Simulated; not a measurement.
Question: SrFeO₃ (cubic perovskite, space group No. 221) is relaxed with plane-wave PAW PBE. What lattice parameters of the conventional cell result?

Answer: a = 3.843 Å.

Question: Is it a metal or does it have a gap at this level?

Answer: No gap at this level.

Space group Pm-3m (cubic perovskite). The first step of the workflow began from a Materials Project structure, measured or hypothetical; the Crystallography Open Database copy checked does not list it. Its standing as an ambient phase is unchecked. Symmetry was held in the PBE relaxation; whether a distortion lowers the energy is not shown. Spin order of the final state: ferromagnetic, chosen from 4 collinear starts compared on coarse meshes (ties went to the first, and starts can fall back to one state), not a proven ground state. No Hubbard U is applied. The compound may be a true metal, but semilocal functionals without U, or a wrong spin order, can also close a gap. Spin–orbit coupling is left out wherever it is not named.

Potentials: the later of the program's two PAW sets.
